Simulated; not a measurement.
Is this ZnInP stable against decomposition?

Computed with DFT PBE, scalar-relativistic, plane waves, PAW. All cells share a 420 eV cutoff and Γ-centred k meshes spaced at most about 0.3 Å⁻¹ (about 0.25 or finer for metals, 2π included). No spin polarisation.

Formation energies are uncorrected and refer to the elements' standard structures at the same level. The references include black phosphorus.

These are static total energies at zero pressure. The reference form of P is held partly by dispersion forces, which this level lacks.

The competitors are the elements and 6 reference phases of this chemical system (from databases or known types: InP, InP3, Zn3In, Zn3P2, ZnIn3, ZnP2), relaxed at the same level; other known phases may be missing.

The candidate was reached from: KHS type (R3m).

```cif
data_structure
_symmetry_space_group_name_H-M 'P 1'
_symmetry_Int_Tables_number 1
_cell_length_a 3.9641
_cell_length_b 3.9641
_cell_length_c 3.9641
_cell_angle_alpha 78.668
_cell_angle_beta 78.668
_cell_angle_gamma 78.668
_cell_volume 59.07
loop_
_atom_site_label
_atom_site_type_symbol
_atom_site_fract_x
_atom_site_fract_y
_atom_site_fract_z
_atom_site_occupancy
Zn1 Zn 0.30312 0.30312 0.30312 1
In1 In 0.94268 0.94268 0.94268 1
P1 P 0.60320 0.60320 0.60320 1
```

Task: Into what would it decompose?

Result: Its formation energy is 0.092 eV/atom. The lowest competing mixture at this composition is this:

```tsv
phase	space group	source	share of atoms	ΔE_f (eV/atom)
In	-	element	0.2222	-0.0017
InP	F-43m (No. 216)	Materials Project	0.2222	-0.245
Zn3P2	P4_2/nmc (No. 137)	Materials Project	0.5556	-0.208
```

The lowest database cell of In (-0.0017) lies slightly below the reference, hence the non-zero entry.

The mixture lies at -0.170 eV/atom, and the candidate lies 0.26 eV/atom above it. The candidate matches no cell in the subsets of the Crystallography Open Database and the Materials Project at hand. The margin is far too high for a likely synthesis. Shaken at random and relaxed again it fell by 120 meV/atom, so it probably isn't a firm minimum.
